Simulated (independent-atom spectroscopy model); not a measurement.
## X-ray reflectivity of CoSi₂ / PbS / TaN / SrTiO₃

Model calculation of the specular X-ray reflectivity by Parratt recursion with Névot-Croce roughness and Henke factors; no beam divergence or background; θ is the grazing angle of incidence, not 2θ. Photon energy 8047.8 eV; layers from the top.

| layer | density (g/cm³) | thickness (nm) | roughness of its top (nm) |
| --- | --- | --- | --- |
| CoSi₂ | 4.9 | 14.7 | 0.77 |
| PbS | 6.51 | 4.02 | 0.26 |
| TaN | 12.55 | 5.23 | 0.61 |
| SrTiO₃ | 5.12 | substrate | 0.43 |

```
θ (°)  log₁₀ R
 0.09    -0.02
 0.13    -0.03
 0.17    -0.05
 0.21    -0.06
 0.25    -0.09
 0.29    -0.16
 0.33    -0.42
 0.37    -1.42
 0.41    -0.58
 0.45    -0.82
 0.49    -1.55
 0.53    -1.29
 0.57    -1.19
 0.61    -1.51
 0.65    -2.23
 0.69    -2.10
 0.73    -1.91
 0.77    -2.12
 0.81    -2.81
 0.85    -3.73
 0.89    -3.01
 0.93    -3.09
 0.97    -3.64
 1.01    -3.49
 1.05    -3.24
 1.09    -3.43
 1.13    -3.91
 1.17    -3.46
 1.21    -3.13
 1.25    -3.12
 1.29    -3.37
 1.33    -3.73
 1.37    -3.69
 1.41    -3.56
 1.45    -3.67
 1.49    -4.07
 1.53    -4.60
 1.57    -4.39
 1.61    -4.29
 1.65    -4.54
 1.69    -5.20
 1.73    -5.14
 1.77    -4.85
 1.81    -5.00
 1.85    -5.58
 1.89    -5.37
 1.93    -4.95
 1.97    -4.86
 2.01    -4.95
 2.05    -4.96
 2.09    -4.83
 2.13    -4.76
 2.17    -4.82
 2.21    -4.98
 2.25    -5.15
 2.29    -5.25
 2.33    -5.37
 2.37    -5.62
 2.41    -6.02
 2.45    -6.23
```

The reflectivity stays below one half from 0.33° on. Away from its ends the grid shows 11 minima deeper than 0.02 in log₁₀ R, and log₁₀ R is -6.2 at 2.45°.
